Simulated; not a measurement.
**MoPd: what symmetry allows forces and stress to be**

```
Mo Pd
1.0
     1.29286    0.74643    4.74547
    -1.29286    0.74643    4.74547
     0.00000   -1.49287    4.74547
Mo Pd
1 1
Cartesian
  0.0000 0.0000 0.0307
  0.0000 0.0000 7.0876
```

All numbers below come from DFT PBEsol, scalar-relativistic, plane waves, PAW.

Settings: cutoff 420 eV, Γ-centred mesh 18×18×18 on the computed 2-atom cell, Gaussian smearing of 0.10 eV; no spin polarisation.

This distorted cell has space group R3m, with 6 operations.

Task: Without a calculation: in which directions can each atom feel a force?

Result: A force must be left unchanged by every operation that keeps its atom in place, so it lies in the space that those operations leave fixed. Atoms that the group maps onto each other feel forces of one size.
| atom | site symmetry | operations at the site | equivalent to atom | allowed force (Cartesian) |
| --- | --- | --- | --- | --- |
| Mo1 | 3m | 6 | 1 | along (0.00, 0.00, 1.00) |
| Pd2 | 3m | 6 | 2 | along (0.00, 0.00, 1.00) |

That leaves 2 independent force components of 6, tied by 1 condition that the forces sum to zero, so 1 remains. A relaxation in this cell that keeps the symmetry moves the atoms in these directions alone.

Task: And the stress tensor?

Result: It must be invariant under the point group, which leaves 2 independent components: yz, xz, xy vanish; xx = yy.

Task: Do the computed values obey this?

Result: Yes. Forces (eV/Å):
```
Mo1  0.000  0.000 -0.475
Pd2  0.000  0.000  0.474
```

Stress (GPa, compression positive, xx yy zz yz xz xy): 39.20 39.20 -0.33 0.00 0.00 0.00. The program imposes the same operations on density, forces and stress, so this confirms the analysis and is no independent test of the calculation.

Cost: the PBEsol single point behind this (2 atoms in its input) took 46 s of wall time on one thread (processor not recorded). The program was a development build.
